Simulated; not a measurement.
SiGe:
```
SiGe
1.0
    3.91113     0.00000     0.00000
   -1.95557     3.38714     0.00000
    0.00000     0.00000     6.45356
Ge Si
2 2
Direct
  0.66667   0.33333   0.99974
  0.33333   0.66667   0.49974
  0.66667   0.33333   0.62546
  0.33333   0.66667   0.12546
```

Relaxed with HSE06. Special points in fractions of this cell's reciprocal vectors: Γ (0.000, 0.000, 0.000); M (0.500, 0.000, 0.000); K (0.333, 0.333, 0.000); A (0.000, 0.000, 0.500); L (0.500, 0.000, 0.500); H (0.333, 0.333, 0.500).

### Question
List the band energies nearest the valence-band maximum at these points for HSE06 (plane waves, PAW).

### Answer
In eV from the valence-band maximum; about four levels below and three above (degenerate sets whole), none deeper than 8.9 eV; points with the same levels are listed once.

| k | below | above |
|---|---|---|
| Γ | -1.72 -1.72 -0.31 0.00 0.00 | 1.07 2.33 2.73 2.73 |
| M | -5.13 -3.44 -3.18 -1.66 | 0.98 2.72 3.91 |
| K | -5.64 -3.91 -3.91 -3.65 | 1.62 5.79 5.79 |
| A | -1.04 -1.04 -1.04 -1.04 | 1.92 1.92 3.84 3.84 3.84 3.84 |
| L | -2.77 -2.77 -2.72 -2.72 | 1.27 1.27 2.46 2.46 |
| H | -4.86 -4.86 -2.26 -2.26 | 2.04 2.04 4.51 4.51 |

Space group P6_3mc (wurtzite). A made-up cell: these elements were put on the sites of a structure type; the Crystallography Open Database copy checked does not list it. Its standing as an ambient phase is unchecked. Symmetry was held in the HSE06 relaxation; whether a distortion lowers the energy is not shown. The hybrid was solved on a coarse mesh, the path and, where they were found, the r²SCAN edge points; its band edges are the extreme levels among these. Scalar-relativistic: spin–orbit coupling is off unless named, which matters more the heavier the elements.

Potentials: the later of the program's two PAW sets.
